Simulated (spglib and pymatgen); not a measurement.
Space group Fm-3m (No. 225); a = 6.635 Å, b = 6.635 Å, c = 6.635 Å, α = 90.00°, β = 90.00°, γ = 90.00°

| atom | site | symmetry | x | y | z |
|---|---|---|---|---|---|
| Mg | 8c | -43m | 0.2500 | 0.2500 | 0.2500 |
| H | 24e | 4m.m | 0.0000 | 0.0000 | 0.2538 |
| Os | 4a | m-3m | 0.0000 | 0.0000 | 0.0000 |

Q: How many optical modes are there at Γ, of which symmetry, and which show in IR and Raman spectra?

A: Point group m-3m, 9 atoms in the primitive cell, 27 modes. Γ = A1g + Eg + T1g + 2T2g + 4T1u + T2u. Acoustic: T1u. IR active: 3T1u. Raman active: A1g + Eg + 2T2g. Silent: T1g + T2u. (Labels as in phonopy's character tables, standard setting.)

Coordinates from mp-643002 of the Materials Project (computed, not measured). Analysis: spglib and pymatgen, 0.01 Å.
